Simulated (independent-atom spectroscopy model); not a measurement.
Photoelectron survey of Sr₂CuP₂O₈

Material: Sr₂CuP₂O₈, density 3.715 g/cm³ (from a DFT-relaxed cell). Simulated without chemical shifts from Dirac-Slater cross sections, dipole angular factors and TPP-2M paths; analyser transmission is flat. The TPP-2M gap parameter is set to 0, which shortens the paths if the solid is an insulator. The tabulated P 2p energy lies about 5 eV above that of elemental phosphorus, near the values of phosphates. Listed are full shells bound by more than 14 eV, with kinetic energy above 150 eV and area above 1 % of the strongest (a doublet is listed only if both partners pass the cuts on binding and kinetic energy, and then whole if its stronger partner passes 1 %); Auger lines and the 2s levels of N, O and F are left out, and shallow levels are bands in real solids.

Conditions: photon energy 1486.7 eV, 54.7° between source and analyser.

```
binding energy (eV)  assignment  relative intensity
               16.2        P 3s                 1.3
               20.1    Sr 4p3/2                 6.1
               21.6    Sr 4p1/2                 3.2
               38.9       Sr 4s                 3.4
               75.1    Cu 3p3/2                 9.5
               77.3    Cu 3p1/2                 4.9
              122.5       Cu 3s                 5.4
              134.2    Sr 3d5/2                33.3
              135.3     P 2p3/2                 8.9
              136.0    Sr 3d3/2                22.9
              136.2     P 2p1/2                 4.5
              189.3        P 2s                12.9
              270.0    Sr 3p3/2                45.3
              280.3    Sr 3p1/2                23.2
              358.7       Sr 3s                18.5
              532.0        O 1s               100.0
              932.7    Cu 2p3/2                47.7
              952.3    Cu 2p1/2                24.0
             1096.7       Cu 2s                12.6
```

Q: How do the shares of the listed intensity compare with the atomic fractions?

A: Sr: 40.2 % of the intensity, 15.4 % of the atoms; Cu: 26.9 % of the intensity, 7.7 % of the atoms; O: 25.8 % of the intensity, 61.5 % of the atoms; P: 7.1 % of the intensity, 15.4 % of the atoms. Subshell cross sections and mean free paths differ from peak to peak.
